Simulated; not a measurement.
Sn3O4:
```cif
data_O8Sn6
_chemical_formula_sum 'Sn6 O8'
_space_group_name_H-M_alt 'Pbam'
_space_group_IT_number 55
_space_group_name_Hall '-P 2 2ab'
_cell_length_a 8.46157
_cell_length_b 8.84615
_cell_length_c 3.28443
_cell_angle_alpha 90.000
_cell_angle_beta 90.000
_cell_angle_gamma 90.000
loop_
_atom_site_label
_atom_site_type_symbol
_atom_site_symmetry_multiplicity
_atom_site_Wyckoff_symbol
_atom_site_fract_x
_atom_site_fract_y
_atom_site_fract_z
_atom_site_occupancy
Sn1 Sn 4 h 0.16412 0.15306 0.50000 1
Sn2 Sn 2 c 0.00000 0.50000 0.00000 1
O1 O 4 g 0.33216 0.17266 0.00000 1
O2 O 4 h 0.12501 0.40177 0.50000 1
```

Relaxed at zero pressure with PBE in a plane-wave PAW code.

**Question.** The volume is raised by 6 % and shape and atoms relax at that volume. What pressure results, and how do the axes share the change?

**Answer.** -2.3 GPa; a 4.7 %, b 0.4 %, c 0.8 %; the energy rises by 8 meV/atom.

**Question.** The gap sampled on the k-mesh is 1.04 eV before. And after?

**Answer.** 1.09 eV.

**Question.** Give the new structure.

**Answer.** 
Space group Pbam (No. 55); a = 8.8603 Å, b = 8.8853 Å, c = 3.3102 Å, α = 90.00°, β = 90.00°, γ = 90.00°

| atom | site | symmetry | x | y | z |
|---|---|---|---|---|---|
| Sn | 4h | ..m | 0.1732 | 0.1515 | 0.5000 |
| Sn | 2c | ..2/m | 0.0000 | 0.5000 | 0.0000 |
| O | 4g | ..m | 0.3328 | 0.1685 | 0.0000 |
| O | 4h | ..m | 0.1172 | 0.3989 | 0.5000 |

The phase is kept; no other phase was compared at this pressure.

The start of the workflow was typed in or built on a structure type; neither database checked (COD, Materials Project) lists it. Its standing as an ambient phase is unchecked. The cell was relaxed with PBE under the symmetry of its start; whether a distortion lowers the energy is not shown. The volume moved by 42 % from the start of the relaxation. Spin–orbit coupling is left out wherever it is not named.

Potentials: the earlier of the program's two PAW sets.
